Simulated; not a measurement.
Input:

hypothetical SiGe (CsCl type)

```
CELL_PARAMETERS angstrom
      6.50324     0.00000     0.00000
      3.25162     3.25162     0.00000
      0.00000     0.00000     3.25162
ATOMIC_POSITIONS crystal
  Ge 0.00000 0.00000 0.00000
  Ge 0.50000 0.00000 0.00000
  Si 0.00000 0.50000 0.50000
  Si 0.50000 0.50000 0.50000
```

The atoms are displaced by Q × the pattern below (from a DFPT mode at M = (0.5, 0.5, 0.0), largest move 1; Q in Å), at fixed cell. It is one choice among 2 degenerate patterns. (q is in reciprocal vectors of the primitive cell; the cell shown is doubled to hold the pattern.)

```csv
atom,x,y,z
Ge1,0.000,-0.626,0.000
Ge2,0.000,0.626,0.000
Si3,1.000,0.000,0.000
Si4,-1.000,0.000,0.000
```

These are PBE (plane waves to 420 eV, PAW, scalar-relativistic) values and carry that method's errors. k mesh 14×14×14 (Γ-centred), Fermi-Dirac smearing 0.05 eV. The energy includes the smearing's −TS. With partly filled bands, energies and forces of such displacements shift with the k mesh and the smearing. On this mesh the relaxed cell isn't quite at rest: it carries a pressure of -0.2 GPa (compression positive) at the zero of the scan. SiGe was placed on the CsCl prototype; in this space group it isn't among the measured cells at hand, so it is a hypothetical phase, unless it forms under other conditions. SiGe was relaxed with its symmetry unable to fall. ΔE is measured from the undisplaced structure.

The scan covers Q from -0.180 to 0.180 Å in 13 points.

Question: Is this a single well or a double well?

Answer: A single well with its minimum at or next to zero displacement.

Question: Which space group does the distorted structure have?

Answer: Cmmm (No. 65), lowered from Pm-3m.

Question: What is the energy change at Q = 0.180 Å?

Answer: 143 meV/cell.

Question: What harmonic wavenumber does the curvature at Q = 0 give?

Answer: 142 cm⁻¹.

(For displaced atoms, the force is minus the slope of the energy, and its curvature is a force constant, which sets phonon frequencies.)
